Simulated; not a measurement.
Co3Mo in space group P6_3/mmc (No. 194; Co on 6h, Mo on 2c) at seven volumes, PBEsol (plane waves, PAW), shape and atoms relaxed at each. One row is withheld.

| V (Å³/atom) | P (GPa) |
|---|---|
| 10.081 | 33.87 |
| 10.414 | 20.56 |
| 10.746 | 9.42 |
| 11.078 | 0.00 |
| 11.411 | -7.99 |
| 11.743 | -14.79 |
| 12.075 | ? |

Question: Fit the shown pressures and predict the withheld one.

Answer: P = (3/2)B₀(x^(7/2) − x^(5/2))[1 + (3/4)(B′ − 4)(x − 1)] with x = (V₀/V)^(2/3). Least squares on the six rows gives V₀ = 11.078 Å³/atom, B₀ = 289 GPa, B′ = 4.58. At V = 12.075, x = 0.9442 and P = -20.46 GPa. The run itself gave -20.54 GPa.

The first step of the workflow began from a Materials Project structure, measured or hypothetical; the Crystallography Open Database files this formula in space group No. 194, but the cells were not matched. Whether it is the stable phase at ambient conditions was not checked. The cell was relaxed with PBEsol under the symmetry of its start, as lowered by the spin order; its stability against distortions is not shown here. Spin order: Co moments parallel (ferromagnetic start), the only order run, not a proven ground state. The moments shrink on compression, from 0.43 μB per Co at the largest volume to 0.13 μB at 10.414 Å³/atom, and are gone at 10.081 Å³/atom, so the fit spans magnetic and non-magnetic states.

Potentials: the later of the program's two PAW sets.
